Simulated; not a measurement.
**Question.** Band gap from PBE minus that from r²SCAN+D4 (eV), each on its own relaxed cell (plane waves, PAW; no spin–orbit coupling, no Hubbard U), PBE without a dispersion correction, over 19 phases of the class «sulfides, selenides and tellurides», 18 of them weakly bound layers, chains or molecules: what sign and size do you expect?

**Answer.** Mean 0.08 eV, median 0.02 eV, mean absolute 0.24 eV; eight in ten lie between -0.24 and 0.44 eV, and 53 % are above zero.

Some cases that may be named, with their rank among the 19 from the lowest: SnSe2, CdI2 type -0.27 eV (rank 2); TePb, rock salt -0.24 eV (rank 3); Bi2Se3, R-3m (Bi on 6c, Se on 3a, Se on 6c) 0.02 eV (rank 10); Te2Mo, P6_3/mmc (Mo on 2c, Te on 4f) 0.06 eV (rank 12); WS2, P6_3/mmc (W on 2c, S on 4f) 0.45 eV (rank 18); PtS2, CdI2 type 0.60 eV (rank 19).

The phases are those computed here (of each formula those with measured values and the lowest at some level), not a balanced benchmark, and neither functional is the truth. Pairs that end in unlike spin orders or unlike minima (c/a over 6 % apart, 30 % for weakly bound crystals), magnets with 4f shells, solids of gases and phases set aside for tests are left out.

The differences mix the effect of the cell with that of the functional: without a dispersion correction PBE leaves layers too far apart (PtS2: c = 6.49 Å, against 5.20 Å with r²SCAN+D4), which tends to widen the gap of such layered crystals. 8 relaxed far from the usual cell at some level.

Relaxed far from the usual cell of the phase: SnSe2, CdI2 type with PBE; WS2, P6_3/mmc (W on 2c, S on 4f) with PBE; PtS2, CdI2 type with PBE. Weakly bound layers, chains or molecules computed without a dispersion correction, so cells and soft constants are ill determined: SnSe2, CdI2 type with PBE; Bi2Se3, R-3m (Bi on 6c, Se on 3a, Se on 6c) with PBE; Te2Mo, P6_3/mmc (Mo on 2c, Te on 4f) with PBE; WS2, P6_3/mmc (W on 2c, S on 4f) with PBE; PtS2, CdI2 type with PBE. All cells were relaxed under the symmetry of their starts (and spin orders); stability against distortions was not tested throughout. Named crystals with no word on spin ran without spin polarisation. Scalar-relativistic: spin–orbit coupling is off unless named, which matters more the heavier the elements.

Potentials: the later of the program's two PAW sets.

The program is a plane-wave DFT code.
